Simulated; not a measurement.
An input:

Input:
```yaml
crystal:
  lattice:
    - [3.15538, 0.0, 0.0]
    - [0.0, 3.15538, 0.0]
    - [0.0, 0.0, 3.15538]
  atoms:
    - { symbol: Mg, position: [0.0, 0.0, 0.0] }
    - { symbol: Pd, position: [0.5, 0.5, 0.5] }
kpoints:
  mp_grid: { grid: [13, 13, 13] }
hamiltonian:
  xc: r2scan
  pseudopotentials: { kind: paw }
scf:
  occupations: { method: gaussian, width: 0.1 }
relax:
  f_tol: 0.01
  max_steps: 60
  cell: { stress_tol: 0.015 }
output: { eigenvalues: true }
```

**Question.** How many symmetry operations and irreducible k-points will the run report?

**Answer.** 48 operations, 84 of 2197 k-points.

**Question.** With a cutoff of 500 eV, how many plane waves at Γ?

**Answer.** 799.

It took about 18 core-seconds (a rough figure) on shared server cores.

Space group Pm-3m (CsCl type). The first step of the workflow began from a Materials Project structure, measured or hypothetical; the Crystallography Open Database files this formula in space group No. 221, but the cells were not matched. Its standing as an ambient phase is unchecked. The r²SCAN relaxation kept the symmetry of its start; whether a distortion lowers the energy is not shown. No spin polarisation was allowed.

Potentials: the later of the program's two PAW sets.

The program is a plane-wave DFT code.
